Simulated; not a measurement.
BaTiO3 in space group P6_3/mmc (No. 194; Ba on 2d, Ti on 2a, O on 6h), PBE in a plane-wave PAW code. The conduction-band minimum lies at Γ, with 1 equivalent valley. Second derivatives d²E/dk² of the lowest band at one valley (eV·Å²), along Cartesian directions:

```tsv
direction	d²E/dk²
[100]	6.039
[010]	6.039
[001]	13.55
[110]	6.039
[101]	9.798
[011]	9.798
```

Task: Find the principal effective masses, the density-of-states mass and the conductivity mass.

Result: Off-diagonal terms follow from H_xy = H[110] − (H_xx + H_yy)/2, and m*/mₑ = 7.620 eV·Å² over each eigenvalue: 0.56, 1.3, 1.3. One valley's DOS mass (m₁m₂m₃)^(1/3) = 0.96, conductivity mass 3/(Σ 1/mᵢ) = 0.89 mₑ.

Task: What effective density of states Nc follows at 300 K for parabolic valleys?

Result: Nc = 2.509e19 × 1 × (0.96)^(3/2) ≈ 2.4e19 cm⁻³.

The cell is a constructed one: a structure type filled with these elements; the Crystallography Open Database files this formula in space group No. 194, but the cells were not matched. It is not the phase usual at ambient conditions (space group No. 99). The cell was relaxed with PBE under the symmetry of its start; whether a distortion lowers the energy is not shown. No spin polarisation was allowed. Spin–orbit coupling is left out wherever it is not named.

Potentials: the later of the program's two PAW sets.

Edges and masses are those of Kohn–Sham bands, whose gap is no quasiparticle gap.
